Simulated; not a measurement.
Given:

K2O:
```
CELL_PARAMETERS angstrom
      0.00000     3.19776     3.19776
      3.19776     0.00000     3.19776
      3.19776     3.19776     0.00000
ATOMIC_POSITIONS crystal
  K  0.75000 0.75000 0.75000
  K  0.25000 0.25000 0.25000
  O  0.00000 0.00000 0.00000
```

This is the HSE06-relaxed structure.

Task: All from DFT-HSE06 with PAW potentials, unless another level is named. Predict the smallest direct gap on the standard path.

Result: 3.59 eV.

Task: Predict the band gap.

Result: 3.09 eV (indirect).

Task: What about the conduction-band minimum?

Result: at Γ.

Task: Give the valence-band maximum.

Result: at X.

Space group Fm-3m (anti-fluorite). The cell was relaxed with HSE06 under the symmetry of its start. The hybrid was solved on a coarse mesh, the path and, where they were found, the r²SCAN edge points; its band edges are the extreme levels among these.

Potentials: the later of the program's two PAW sets.
